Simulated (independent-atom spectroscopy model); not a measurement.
Angle-resolved photoemission from 2.5 nm Pd on SrTiO₃

Model calculation of the angle-resolved photoelectron peak ratio of a uniform film on a substrate, with effective attenuation lengths from TPP-2M inelastic mean free paths (nominal band gaps) corrected for elastic scattering by the single-scattering albedo, Dirac-Hartree-Slater cross sections, magic-angle geometry in the dipole approximation. Angles are from the surface normal. Film Pd (11.52 g/cm³) on SrTiO₃ (5.12 g/cm³), photon energy 1486.7 eV, peaks Pd 3d5/2 (film) and O 1s (substrate).

Attenuation lengths: 1.22 nm for the film peak in the film, 1.05 nm for the substrate peak in the film and 1.58 nm in the substrate.

The ratio is R = R∞·[1 − exp(−d/(L_f cos θ))]/exp(−d/(L_s cos θ)), with L_f and L_s the first two lengths and R∞ = 3.209 the ratio of the bulk signals, which holds the third.

```
emission angle (°)  film/substrate ratio
                 0                  30.5
                10                  31.8
                20                  36.3
                30                  46.0
                40                  67.8
                45                  89.2
                50                   127
                55                   202
```
